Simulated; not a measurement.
KNbO3:
```cif
data_KNbO3
_chemical_formula_sum 'K1 Nb1 O3'
_space_group_name_H-M_alt 'P 1'
_space_group_IT_number 1
_cell_length_a 4.02649
_cell_length_b 4.02649
_cell_length_c 4.02649
_cell_angle_alpha 90.000
_cell_angle_beta 90.000
_cell_angle_gamma 90.000
loop_
_space_group_symop_operation_xyz
  'x, y, z'
loop_
_atom_site_label
_atom_site_type_symbol
_atom_site_fract_x
_atom_site_fract_y
_atom_site_fract_z
_atom_site_occupancy
K1 K 0.00000 0.00000 0.00000 1
Nb1 Nb 0.50000 0.50000 0.50000 1
O1 O 0.00000 0.50000 0.50000 1
O2 O 0.50000 0.00000 0.50000 1
O3 O 0.50000 0.50000 0.00000 1
```

Relaxed with PBE.

Problem. Decompose the optical modes at the zone centre into irreducible representations, and say which are infrared and Raman allowed.

Solution. Point group m-3m: Γ_opt = 3T1u + T2u. Infrared: T1u. Raman: none.

Problem. Assign frequencies (DFPT, plane-wave PAW PBE; without the LO–TO term).

Solution. T1u 239i, T1u 180, T2u 253, T1u 465 cm⁻¹.

Space group Pm-3m (cubic perovskite). This is a known high-temperature phase of the composition, computed here at zero pressure and temperature. The PBE relaxation kept the symmetry of its start. At this level the phase is dynamically unstable (imaginary phonons). The run is not spin-polarised.

Potentials: the later of the program's two PAW sets.
